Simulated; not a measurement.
## 87Sr nuclear quadrupole resonance in SrCaLaBiO6

Cell: a computed structure from the Materials Project (it need not be an observed phase), its atoms then relaxed with PBE in this cell.

Space group Pc (No. 7); a = 5.9068, b = 6.1288, c = 10.3574 Å, β = 124.69°.

```
site  Wyckoff  site symmetry       x       y       z
  Sr       2a              1  0.7637  0.7964  0.7513
  Ca       2a              1  0.4995  0.7542  0.0011
  La       2a              1  0.2358  0.3071  0.7545
  Bi       2a              1  0.9999  0.2471  0.0006
  O9       2a              1  0.8928  0.9515  0.0658
 O10       2a              1  0.1294  0.4753  0.4318
 O13       2a              1  0.7662  0.4450  0.0522
 O14       2a              1  0.2350  0.9354  0.4403
 O17       2a              1  0.3404  0.6939  0.7376
 O18       2a              1  0.6372  0.2022  0.7648
```

One atom of each set is listed.

The numbers come from a DFT calculation (r2SCAN, plane waves and PAW, scalar-relativistic, 500 eV cutoff, Γ-centred 5×4×3 k-points, Fermi–Dirac smearing 0.02 eV).

87Sr: I = 9/2, Q = 305.0 mb (year-2017 value). Static lattice, zero field.

(1) Predict the zero-field 87Sr lines of each site.

Results:

(1) For I = 9/2 and η = 0 the lines are |C_Q|/24 times 1, 2, 3 and 4; η shifts the lowest up most. At large η the states mix, and weaker lines appear at sums of the main ones; lines under 5 % of the strongest are left out.

```tsv
site	atoms	V_zz (10²¹ V/m²)	C_Q (MHz)	η	line frequencies (MHz)
Sr	2	-6.05	-44.6	0.35	3.24, 3.45, 5.44, 6.69, 7.36
```

The largest force is 0.3 eV/Å, so the atoms aren't at the calculated equilibrium and relaxing them would move these values. Without spin–orbit coupling (the program notes it for Sr) the gradients can shift by some per cent, and by up to a factor of two, as the program warns.

The run behind this (20 atoms in its input) took 3.9 min (wall time) on 2 threads of Intel Xeon at 2.5 GHz (Skylake/Cascade Lake), with a peak memory of 1.7 GiB. Launch command: `dft run input.yaml --threads 2 --pin off --max-ram 5120MiB --backend cpu --events-out ev --progress --plain --runs-dir out`. The host was shared, so the time is rough. The program was a development build.
